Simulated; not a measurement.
hypothetical BiWN₃ (space group R3c)

```
BiWN3
1.0
    2.81371     1.62450     4.67717
   -2.81371     1.62450     4.67717
    0.00000    -3.24899     4.67717
W Bi N
2 2 6
Direct
  0.73827   0.73827   0.73827
  0.23827   0.23827   0.23827
  0.50381   0.50381   0.50381
  0.00381   0.00381   0.00381
  0.40189   0.53212   0.95690
  0.95690   0.40189   0.53212
  0.53212   0.95690   0.40189
  0.03212   0.90189   0.45690
  0.45690   0.03212   0.90189
  0.90189   0.45690   0.03212
```

E(V) scan at fixed shape, V₀ the volume above. The atoms relax within the cell's symmetry.

Level of theory: PBEsol (plane waves to 420 eV, PAW, scalar-relativistic). k mesh 7×7×7 (Γ-centred), Fermi-Dirac smearing 0.05 eV. Energies are smeared free energies. Compression counts positive. With the shape held, the modulus is that of even scaling; a crystal free to change shape is softer. BiWN3 is run without spin polarisation. BiWN3 was placed on the given prototype; in this space group it isn't among the measured cells at hand, so it is a hypothetical phase, unless it forms under other conditions. BiWN3 was relaxed with its symmetry unable to fall. Spin-orbit coupling is left out, though Bi and W are heavy. The zero of ΔE is the relaxed starting cell.

```tsv
V (Å³/atom)	ΔE (meV/atom)
12.058	26.7
12.186	18.1
12.314	11.3
12.442	6.2
12.571	2.7
12.699	0.7
12.827	0.0
12.956	0.6
13.084	2.4
13.212	5.2
13.340	withheld
13.469	13.9
13.597	19.5
```

### Question
Fit a third-order Birch-Murnaghan form (E₀, V₀, B₀, B₀′ free) to the given rows and predict ΔE at V = 13.340.

### Answer
Least squares on the 12 given rows: ΔE = E₀ + (9V₀B₀/16)·y²·[2 + (B₀′ − 4)y], y = (V₀/V)^(2/3) − 1, with V₀ = 12.829 Å³/atom, B₀ = 157.7 GPa (160.2 GPa = 1 eV/Å³; the term in eV is multiplied by 1000), B₀′ = 6.64, E₀ = 0.01 meV/atom; root-mean-square residual 0.02 meV/atom. At 13.340 the fit gives 9.1 meV/atom; the calculation gives 9.1 meV/atom, the same to the digits shown. For the pressure the fit gives -5.4 GPa against the computed -5.4 GPa.

(Under strain, the slope of the energy per volume gives the stress and its curvature an elastic modulus.)
